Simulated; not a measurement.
A starting guess for BRh:

```yaml
crystal:
  lattice:
    - [2.64468, 0.00000, 0.00000]
    - [0.00000, 2.64468, 0.00000]
    - [0.00000, 0.00000, 2.64468]
  atoms:
    - { symbol: Rh, position: [0.00000, 0.00000, 0.00000] }
    - { symbol: B, position: [0.50000, 0.50000, 0.50000] }
```

Problem. What pressure does plane-wave PAW PBE find here?

Solution. 23.4 GPa.

Problem. Cell and atoms are relaxed under the start's symmetry. What changes?

Solution. The volume grows by 7.1 % and the energy changes by -45 meV/atom; space group Pm-3m. Structure at the end of this first relaxation, on a coarse k-mesh:
```yaml
crystal:
  lattice:
    - [2.70549, 0.00000, 0.00000]
    - [0.00000, 2.70549, 0.00000]
    - [0.00000, 0.00000, 2.70549]
  atoms:
    - { symbol: Rh, position: [0.00000, 0.00000, 0.00000] }
    - { symbol: B, position: [0.50000, 0.50000, 0.50000] }
```

The cell is a constructed one: a structure type filled with these elements; neither database checked (COD, Materials Project) lists it. Whether it is the stable phase at ambient conditions was not checked. The PBE relaxation kept the symmetry of its start; whether a distortion lowers the energy is not shown. The run is not spin-polarised.

Potentials: the earlier of the program's two PAW sets.
